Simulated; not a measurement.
**Energy ranking of KDyI₃ structures**

Computed with DFT PBE, scalar-relativistic, plane waves, PAW, and for the lanthanide a 4f-in-core norm-conserving potential. Settings: cutoff 630 eV, Γ-centred meshes spaced at most about 0.3 Å⁻¹, and about 0.25 Å⁻¹ or finer for metals (2π included), Gaussian smearing. No spin polarisation.

The zero of energy is the elements' standard structures at the same level; no fitted shifts are applied.

Temperature and zero-point effects are left out. Only the structures computed here compete, so a lower one can exist. These runs have no spin–orbit coupling, which can matter for I. In Pm-3m at 44.0 Å³/atom, Pm-3m at 46.3 Å³/atom, P6/mmm an odd number of valence electrons (the lanthanide is held trivalent, its 4f shell in the core) allows no gap without spin; another valence of the lanthanide, a larger cell or a magnetic state could open one. The reference form of I is held partly by dispersion forces, which this level lacks.

Invented guesses were relaxed alike, and ends that match in structure were merged. ΔE counts from the first row. Coordination counts I atoms around Dy and K (those within 1.25 times the shortest such distance or 1.15 times the sum of covalent radii, 1.27 where that leaves under three; the shortest distance is added where it exceeds 1.18 times the sum of covalent radii). The ends were matched against large subsets of the Crystallography Open Database and the Materials Project, so a missing match doesn't prove that a structure is unreported.

```
#         reached from               type and space group  atoms  Å³/atom           coordination  ΔE (meV/atom)  gap on mesh (eV)  in databases
1  Nd3PbN type (Pm-3m)  cubic perovskite, Pm-3m (No. 221)      5     44.0  K 12 from 4.3 Å, Dy 6              0              0.00      no match
2  Gd3AlC type (Pm-3m)  cubic perovskite, Pm-3m (No. 221)      5     46.3  K 6, Dy 12 from 4.3 Å            902              0.00      no match
3          random cell                   P6/mmm (No. 191)      5     64.4  K 12 from 5.2 Å, Dy 6            921              0.00      no match
```

The lowest: Space group Pm-3m (No. 221), cubic, a = 6.039 Å. K has 12 I at 4.27 Å; around Dy lie 6 I at 3.02 Å; I has 2 Dy at 3.02 Å, 4 K at 4.27 Å and 8 I at 4.27 Å. Its energy over the elements is −1.17 eV/atom. Whether it is stable depends on the other phases of the system, which aren't compared here. An observed structure of this formula, if there is one, may be missing.

```cif
data_structure
_symmetry_space_group_name_H-M 'P 1'
_symmetry_Int_Tables_number 1
_cell_length_a 6.0389
_cell_length_b 6.0389
_cell_length_c 6.0389
_cell_angle_alpha 90.000
_cell_angle_beta 90.000
_cell_angle_gamma 90.000
_cell_volume 220.23
loop_
_atom_site_label
_atom_site_type_symbol
_atom_site_fract_x
_atom_site_fract_y
_atom_site_fract_z
_atom_site_occupancy
K1 K 0.00000 0.00000 0.00000 1
Dy1 Dy 0.50000 0.50000 0.50000 1
I1 I 0.50000 0.50000 0.00000 1
I2 I 0.50000 0.00000 0.50000 1
I3 I 0.00000 0.50000 0.50000 1
```

The second: Space group Pm-3m (No. 221), cubic, a = 6.142 Å. Around K lie 6 I at 3.07 Å; Dy has 12 I at 4.34 Å; I is surrounded by 2 K at 3.07 Å, 4 Dy at 4.34 Å and 8 I at 4.34 Å. Counting I atoms around Dy and K, the first has K 12 from 4.3 Å, Dy 6 and the second has K 6, Dy 12 from 4.3 Å. Cells relaxed within their symmetry can be saddle points. Some candidate types were left out of the draw beforehand, so a known form may be missing.

The lanthanide is trivalent by construction, without f bands, f moments or other valences. The reference runs of the other elements, and any phases without the lanthanide, used 420 eV, which shifts energies against them by under 10 meV/atom. The lanthanide's reference is the lowest of its hcp, dhcp and fcc cells.
